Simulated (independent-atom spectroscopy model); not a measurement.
Simulated: angle-resolved photoelectron peak ratio of a uniform film on a substrate, with effective attenuation lengths from TPP-2M inelastic mean free paths (nominal band gaps) corrected for elastic scattering by the single-scattering albedo, Dirac-Hartree-Slater cross sections, magic-angle geometry in the dipole approximation. Angles are from the surface normal. Film MgF₂ (3.13 g/cm³) on InP (4.81 g/cm³), photon energy 1486.7 eV, peaks Mg 1s (film) and In 3d5/2 (substrate).

Attenuation lengths: 0.673 nm for the film peak in the film, 2.66 nm for the substrate peak in the film and 1.98 nm in the substrate.

Question: The model is R = R∞·[1 − exp(−d/(L_f cos θ))]/exp(−d/(L_s cos θ)), with L_f and L_s the lengths of the film and substrate peaks in the film, and R∞ = 0.4530 the ratio of the two bulk signals. How thick is the film?

| emission angle (°) | film/substrate ratio |
| --- | --- |
| 0 | 0.490 |
| 10 | 0.496 |
| 20 | 0.515 |
| 30 | 0.551 |
| 40 | 0.608 |
| 45 | 0.649 |
| 50 | 0.703 |
| 55 | 0.773 |

Answer: d = 0.95 nm. At normal emission 1 − exp(−d/L_f) = 0.756 and exp(−d/L_s) = 0.699, which gives R ≈ 0.490.
